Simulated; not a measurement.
AlAs (zinc blende)

```
CELL_PARAMETERS angstrom
      0.00000     2.83826     2.83826
      2.83826     0.00000     2.83826
      2.83826     2.83826     0.00000
ATOMIC_POSITIONS crystal
  As 0.75000 0.75000 0.75000
  Al 0.00000 0.00000 0.00000
```

The slice is a {111} plane (indices of the conventional cell) through the point (0.750, 0.750, 0.750) (fractional), spanned by u = [100] and v = [-1 2 0] in vectors of this cell: u (4.01 Å) and v (6.95 Å, at 90° to u). It covers one period; positions are fractions (u, v).

Level of theory: r2SCAN (plane waves to 500 eV, PAW, scalar-relativistic). k mesh 10×10×10. Near the nuclei the fields are pseudised (PAW); where an atom keeps semicore shells as valence, they peak there. AlAs was relaxed with its symmetry unable to fall. The PAW data are the program's earlier set.

Task: Predict the map of the valence electron density on the slice.

Result: 
```
|%#=-:...:-=#|
|+=-:.   .:-=|
|=--:.   .:--|
|--:..   ..:-|
|:::.......::|
|::::::::::::|
|:::-------::|
|::--==+==--:|
|::--=#%#=--:|
|.::-+%@%+-::|
|..:-=#%#=-:.|
|  .:-=+=-:. |
|  .:--=--:. |
|  ..:---:.. |
|....:::::...|
|::::::::::::|
|----:::::---|
|+==--:::--==|
|%#=--:::--=#|
|@%+-::.::-+%|
```
Scale: ten equal steps from -1.55 (start of ' ') to 1.66 (end of '@'), in the order ' .:-=+*#%@'. Values: log₁₀ of the valence density in e/Å³. The map has 12 points along u (one character each, u = 0 at the left) and 20 along v (v = 0 in the bottom row). The scale is logarithmic, as a density can span decades between atoms and voids.
